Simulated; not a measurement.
SiGe (CsCl type, space group No. 221), DFT-PBEsol with PAW potentials, all energies at zero smearing, with the estimated change up to a 700 eV cutoff added, with one set of potentials and settings (totals compare only within such a set). Cell of 2 atoms (1 Ge, 1 Si): -4874.173 eV.

```tsv
element	reference phase	E (eV/atom)
Ge	Fd-3m, 2 atoms in the cell	-4253.5039
Si	Fd-3m, 2 atoms in the cell	-621.4938
```

Formation energy per atom, worked out: (-4874.173 − 1×(-4253.5039) − 1×(-621.4938))/2 = 0.412 eV/atom (40 kJ per mol of atoms), at 0 K, without zero-point energy or fitted corrections.

Space group Pm-3m (CsCl type). A made-up cell: these elements were put on the sites of a structure type; neither database checked (COD, Materials Project) lists it. Its standing as an ambient phase is unchecked. The PBEsol relaxation kept the symmetry of its start. At this level the phase is mechanically unstable. The references are the lowest solids computed at this level, not always the standard phases.

Potentials: the earlier of the program's two PAW sets. The files were generated under PBE; for other functionals the program regenerates the frozen cores, and for LDA and PBEsol the local potential too.
